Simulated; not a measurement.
TiCdO3 (space group R-3)

```xyz
10
Lattice="2.5907 1.4957 4.8699 -2.5907 1.4957 4.8699 0.0000 -2.9915 4.8699" Properties=species:S:1:pos:R:3 pbc="T T T"
Ti     0.0000     0.0000    12.4246
Ti     0.0000     0.0000     2.1851
Cd     0.0000     0.0000     9.3025
Cd     0.0000     0.0000     5.3073
O      0.9423     1.7457     6.2171
O     -0.9423    -1.7457     8.3926
O     -1.9830    -0.0568     6.2171
O      1.9830     0.0568     8.3926
O      1.0407    -1.6889     6.2171
O     -1.0407     1.6889     8.3926
```

A phonon eigenvector at Γ is frozen into this cell: atom i moves by Q times the vector below, so Q is the largest atomic displacement, in Å. The cell is held. It is one choice among 2 degenerate patterns.

```json
[
 {"atom": "Ti1", "x": "0.143", "y": "0.263", "z": "0.000"},
 {"atom": "Ti2", "x": "-0.143", "y": "-0.263", "z": "0.000"},
 {"atom": "Cd3", "x": "-0.027", "y": "0.011", "z": "0.000"},
 {"atom": "Cd4", "x": "0.027", "y": "-0.011", "z": "0.000"},
 {"atom": "O5", "x": "0.067", "y": "-0.153", "z": "0.061"},
 {"atom": "O6", "x": "-0.067", "y": "0.153", "z": "-0.061"},
 {"atom": "O7", "x": "-0.616", "y": "0.404", "z": "0.604"},
 {"atom": "O8", "x": "0.616", "y": "-0.404", "z": "-0.604"},
 {"atom": "O9", "x": "0.208", "y": "0.717", "z": "-0.665"},
 {"atom": "O10", "x": "-0.208", "y": "-0.717", "z": "0.665"}
]
```

Calculation: LDA (plane waves to 420 eV, PAW, scalar-relativistic). k mesh 8×8×8 (Γ-centred), Fermi-Dirac smearing 0.05 eV. Energies are smeared free energies. Compression counts positive. Left out: 6 of 13 points, with atoms too close for the PAW data. TiCdO3 is run without spin polarisation. TiCdO3 was relaxed with its symmetry unable to fall. ΔE is measured from the undisplaced structure.

```tsv
Q (Å)	ΔE (meV/cell)	P (GPa)	−dE/dQ from forces (eV/Å)
-0.140	1006	4.71	…
-0.093	432	2.06	…
-0.047	105	…	…
0.000	0	0.00	0.000
0.047	102	…	-4.370
0.093	408	1.98	-8.779
0.140	926	4.46	-13.444
```

Problem. Some entries are withheld; supply them.

Solution. 
- -0.140, −dE/dQ from forces (eV/Å): 15.199
- -0.093, −dE/dQ from forces (eV/Å): 9.535
- -0.047, P (GPa): 0.51
- -0.047, −dE/dQ from forces (eV/Å): 4.555
- 0.047, P (GPa): 0.50

(A displaced cell: forces are minus the slopes of the energy, force constants its curvatures, and phonons follow from these.)
